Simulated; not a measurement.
W$_{2}$CF$_{2}$:
```
CELL_PARAMETERS angstrom
      2.97925     0.00000     0.00000
     -1.48962     2.58010     0.00000
      0.00000     0.00000    37.00000
ATOMIC_POSITIONS crystal
  F  0.00000 0.00000 0.42549
  W  0.66667 0.33333 0.46733
  C  0.00000 0.00000 0.50000
  W  0.33333 0.66667 0.53267
  F  0.00000 0.00000 0.57451
```
Free-standing layer in the xy plane with vacuum along z and no interaction between images.

In-plane strain on the PBE-relaxed layer, atoms relaxed; PBE in a plane-wave PAW code. Strained cells keep their symmetry and size, so buckling under compression is not allowed; words on stability below refer to the unstrained layer.

```tsv
strain x / y (%)	ΔE (meV/atom)	tension xx (N/m)	tension yy (N/m)	thickness (Å)	work function (eV)
-4 / -4	…	…	…	…	…
-2 / -2	12.2	-6.18	-6.18	5.60	5.26
-1 / 0	1.2	-2.63	-0.61	5.53	5.45
0 / 0	0.0	0.00	0.00	5.51	5.51
1 / 0	1.1	2.42	0.46	5.49	5.55
2 / 2	…	…	…	…	…
4 / 4	44.1	10.55	10.55	5.37	5.81
```

**Question.** Some entries are withheld; supply them.

**Answer.** 
- 2 / 2, ΔE (meV/atom): 11.3
- 2 / 2, tension xx (N/m): 5.80
- 2 / 2, tension yy (N/m): 5.80
- 2 / 2, thickness (Å): 5.44
- 2 / 2, work function (eV): 5.65
- -4 / -4, ΔE (meV/atom): 49.8
- -4 / -4, tension xx (N/m): -14.35
- -4 / -4, tension yy (N/m): -14.35
- -4 / -4, thickness (Å): 5.70
- -4 / -4, work function (eV): 5.15

Space group P-3m1 (M2XT2 MXene (hcp sites)-type). The layer was typed in or built on a layer type; whether it exists free-standing was not checked. Symmetry was held in the PBE relaxation. At this level the flat layer is dynamically unstable (imaginary phonons). The run is not spin-polarised. No Hubbard U is applied. Scalar-relativistic: spin–orbit coupling is off unless named, which matters more the heavier the elements.

Potentials: the later of the program's two PAW sets.
